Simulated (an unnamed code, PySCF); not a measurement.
## BrSn (SMILES [Br][Sn], multiplicity 2): properties at several levels of theory

```csv
quantity,value,level,conditions
dipole moment,2.68 D,"B3LYP/def2-TZVPD, PySCF",[1]
dipole moment,2.84 D,"M06-2X/def2-TZVPD, PySCF",[2]
dipole moment,2.43 D,"PBE/def2-TZVPD, PySCF",[1]
mean static polarisability,70.0 bohr³,"M06-2X/def2-TZVPD, PySCF",[2]
atomisation energy De,81.4 kcal/mol,"CCSD(T)/CBS(def2-TZVPPD,def2-QZVPPD), the unnamed code",[3]
vertical ionisation energy (to the singlet),7.06 eV,"CCSD(T)/CBS(def2-TZVPPD,def2-QZVPPD), the unnamed code",[3]
```

[1] gas phase, geometry B3LYP-D3(BJ)/def2-TZVP. [2] gas phase, geometry PBE0-D3(BJ)/def2-TZVP. [3] geometry B3LYP-D3(BJ)/def2-TZVP (unnamed code). Frozen core, no spin-orbit coupling.

Each value carries the errors of the level beside it; levels differ from row to row.
